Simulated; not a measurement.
SrGaHO2:
```
SrGaHO2
1.0
    3.93838     0.00000     0.00000
    0.00000     3.93838     0.00000
    0.00000     0.00000     3.60148
Sr Ga O H
1 1 2 1
Direct
  0.50000   0.50000   0.50000
  0.00000   0.00000   0.00000
  0.50000   0.00000   0.00000
  0.00000   0.50000   0.00000
  0.00000   0.00000   0.50000
```

Relaxed with r²SCAN. Special points in fractions of this cell's reciprocal vectors: Γ (0.000, 0.000, 0.000); X (0.000, 0.500, 0.000); M (0.500, 0.500, 0.000); Z (0.000, 0.000, 0.500); R (0.000, 0.500, 0.500); A (0.500, 0.500, 0.500).

Task: List the band energies nearest the valence-band maximum at these points for r²SCAN in a plane-wave PAW code.

Result: In eV from the valence-band maximum; about four levels below and three above (degenerate sets whole), none deeper than 8.9 eV; points with the same levels are listed once.

| k | below | above |
|---|---|---|
| Γ | -2.14 -1.06 -0.74 -0.74 | 5.49 6.39 7.80 |
| X | -2.27 -1.29 -1.25 -0.36 | 4.64 6.82 7.12 |
| M | -1.81 -1.81 -0.49 -0.32 -0.18 | 5.85 7.28 7.28 |
| Z | -2.25 -1.16 -1.16 -0.15 | 1.50 8.68 8.90 |
| R | -2.67 -2.10 -1.44 -0.61 | 5.53 6.03 7.69 |
| A | -1.67 -1.67 -0.44 0.00 | 7.43 7.43 7.80 |

Space group P4/mmm. The start of the workflow was typed in or built on a structure type; neither database checked (COD, Materials Project) lists it. Whether it is the stable phase at ambient conditions was not checked. The r²SCAN relaxation kept the symmetry of its start; whether a distortion lowers the energy is not shown. Scalar-relativistic: spin–orbit coupling is off unless named, which matters more the heavier the elements.

Potentials: the earlier of the program's two PAW sets. The files were generated under PBE; for other functionals the program regenerates the frozen cores, and for LDA and PBEsol the local potential too.
